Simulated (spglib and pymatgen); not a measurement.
Space group P-3m1 (No. 164); a = b = 3.8005 Å, c = 7.0791 Å, α = β = 90.00°, γ = 120.00°

| atom | site | symmetry | x | y | z |
|---|---|---|---|---|---|
| Si | 1a | -3m. | 0.0000 | 0.0000 | 0.0000 |
| Te | 2d | 3m. | 0.6667 | 0.3333 | 0.2266 |

Task: Generate every atomic position in the conventional cell.

Result: 3 atoms, in fractional coordinates:

```tsv
atom	x	y	z
Si	0.0000	0.0000	0.0000
Te	0.3333	0.6667	0.7734
Te	0.6667	0.3333	0.2266
```

The structure is the DFT-relaxed one (GGA, GGA+U or r2SCAN) of Materials Project entry mp-2755. (spglib and pymatgen; tolerance 0.01 Å.)
